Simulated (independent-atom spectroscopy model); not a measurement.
**X-ray reflectivity of ZnO / WSe₂ / SnO₂ / SiC**

Simulated: specular X-ray reflectivity by Parratt recursion with Névot-Croce roughness and Henke factors; no beam divergence or background; θ is the grazing angle of incidence, not 2θ. Photon energy 8047.8 eV; layers from the top.

```
layer  density (g/cm³)  thickness (nm)  roughness of its top (nm)
  ZnO             5.22             2.1                       0.63
 WSe₂             8.21            15.3                       0.17
 SnO₂             6.44            28.8                       0.14
  SiC             3.21       substrate                       0.56
```

(θ (°), log₁₀ R): (0.070, -0.01), (0.090, -0.01), (0.110, -0.01), (0.130, -0.01), (0.150, -0.02), (0.170, -0.02), (0.190, -0.02), (0.210, -0.03), (0.230, -0.03), (0.250, -0.03), (0.270, -0.04), (0.290, -0.05), (0.310, -0.07), (0.330, -0.09), (0.350, -0.16), (0.370, -0.29), (0.390, -0.49), (0.410, -0.86), (0.430, -1.01), (0.450, -1.44), (0.470, -1.51), (0.490, -1.34), (0.510, -1.56), (0.530, -1.78), (0.550, -1.65), (0.570, -1.72), (0.590, -2.16), (0.610, -2.52), (0.630, -2.24), (0.650, -2.31), (0.670, -2.78), (0.690, -2.72), (0.710, -2.36), (0.730, -2.37), (0.750, -2.72), (0.770, -3.12), (0.790, -2.86), (0.810, -2.79), (0.830, -3.14), (0.850, -4.44), (0.870, -3.58), (0.890, -3.22), (0.910, -3.40), (0.930, -4.12), (0.950, -3.73), (0.970, -3.31), (0.990, -3.32), (1.010, -3.71), (1.030, -5.06), (1.050, -4.42), (1.070, -4.09), (1.090, -4.43), (1.110, -4.82), (1.130, -4.09), (1.150, -3.88), (1.170, -4.06), (1.190, -4.86), (1.210, -4.96), (1.230, -4.28), (1.250, -4.26)

The reflectivity stays below one half from 0.39° on. Away from its ends the grid shows 10 minima deeper than 0.02 in log₁₀ R, and log₁₀ R is -4.3 at 1.25°.
